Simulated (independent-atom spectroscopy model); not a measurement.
Simulated: angle-resolved photoelectron peak ratio of a uniform film on a substrate, with effective attenuation lengths from TPP-2M inelastic mean free paths (nominal band gaps) corrected for elastic scattering by the single-scattering albedo, Dirac-Hartree-Slater cross sections, magic-angle geometry in the dipole approximation. Angles are from the surface normal. Film Au (18.2 g/cm³) on InP (4.81 g/cm³), photon energy 9251.7 eV, peaks Au 3p3/2 (film) and In 2p3/2 (substrate).

Attenuation lengths: 4.69 nm for the film peak in the film, 4.05 nm for the substrate peak in the film and 8.48 nm in the substrate.

**Question.** The model is R = R∞·[1 − exp(−d/(L_f cos θ))]/exp(−d/(L_s cos θ)), with L_f and L_s the lengths of the film and substrate peaks in the film, and R∞ = 1.530 the ratio of the two bulk signals. How thick is the film?

| emission angle (°) | film/substrate ratio |
| --- | --- |
| 0 | 0.256 |
| 10 | 0.260 |
| 20 | 0.274 |
| 30 | 0.300 |
| 40 | 0.345 |
| 45 | 0.378 |
| 50 | 0.422 |
| 55 | 0.482 |

**Answer.** d = 0.71 nm. At normal emission 1 − exp(−d/L_f) = 0.140 and exp(−d/L_s) = 0.839, which gives R ≈ 0.256.
